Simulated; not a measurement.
The elements of this relaxed trial crystal are hidden behind letters.

```
lattice vectors (Å)
   2.9784    0.0000    0.0000
  -1.4892    2.5794    0.0000
   0.0000    0.0000    4.8061
fractional positions
X 0.6667 0.3333 0.2665
X 0.3333 0.6667 0.7335
Z 0.0000 0.0000 0.0000
```

These are results of DFT PBE, scalar-relativistic, plane waves, PAW, not measurements. The final run on the 3-atom cell used 420 eV, a Γ-centred 12×12×8 mesh, 0.10 eV smearing and no spin polarisation.

```
Space group                                : P-3m1 (No. 164)
Conventional cell                          : a = 2.978 Å, c = 4.806 Å
Volume per atom                            : 12.31 Å³
Density                                    : 5.02 g/cm³
Energy over the elements                   : −1.80 eV/atom
Gap on the 12×12×8 mesh of the 3-atom cell : 0 eV (a metal)
```

Energies are uncorrected and count from the elements' standard states at the same level.

**Question.** X is a d-block element of period 4 and Z is a p-block element of period 2. Which elements are they?

**Answer.** X = Ti, Z = O, so the formula is Ti2O, here in the anti-cadmium iodide type. Density times volume gives a mean mass of 5.02 × 12.31/1.6605 = 37.2 u per atom, and this set has 37.2 u. Among the elements that the hints allow, noble gases aside, only these give it. Ti has 3 O at 2.14 Å and 12 Ti at 2.83–3.09 Å; around O lie 6 Ti at 2.14 Å.

A later test with randomly moved atoms came back to the same energy, though modes that don't fit the test's cell weren't probed. Another cell of the same search, in Pbcn, lies 24 meV/atom lower, so this cell isn't the stable form at this level.

Cost: 3 of the runs behind this (PBE cell relaxation; inputs of 3 to 12 atoms) took 28 s to 5.5 min of wall time each, on one thread of Arm Neoverse V2. Launch command: `dft run input.yaml --threads 1 --pin off --max-ram 2560MiB --backend cpu --events-out ev --progress --plain --runs-dir out`. The hosts were shared, and the program was a development build.
